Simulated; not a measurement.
Level of theory: DFT PBEsol, scalar-relativistic, plane waves, PAW.

Settings: cutoff 420 eV, Γ-centred mesh 12×12×6 on the computed 4-atom cell, Gaussian smearing of 0.10 eV; no spin polarisation.

Structure with the computed forces (eV/Å) in the last three columns:

```xyz
4
Lattice="3.0656 -0.0941 0.0721 -0.0941 3.1237 0.0046 0.1645 0.0106 7.0695" Properties=species:S:1:pos:R:3:forces:R:3 pbc="T T T" pressure_GPa=4.04
Mg    1.3251    1.3779    0.1460    1.5970    1.5060   -1.8580
Zn    1.3840    1.4387    3.4859    1.1070    1.0450    0.8680
Ag    0.2321    0.0188    5.2525   -0.5410   -0.4410   -0.0720
Ag    0.2771    0.2100    1.7965   -2.1640   -2.1100    1.0620
```

Stress tensor (GPa, compression positive):

```
 1.21  6.25 -3.59
 6.25  2.64 -2.29
-3.59 -2.29  8.28
```

Run time: the PBEsol single point behind this (4 atoms in its input) took 38 s on one thread (processor not recorded). The program was a development build.
